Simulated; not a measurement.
Task: MgRh (CsCl type, space group No. 221) is relaxed with the unnamed program at the PBEsol level (PAW). What lattice parameters of the conventional cell result?

Result: a = 3.083 Å.

Space group Pm-3m (CsCl type). The workflow started from an entry of the Crystallography Open Database (COD). Its standing as an ambient phase is unchecked. The cell was relaxed with PBEsol under the symmetry of its start; of distortions, only those at the zone centre were tested. The run is not spin-polarised.

Potentials: the later of the program's two PAW sets.
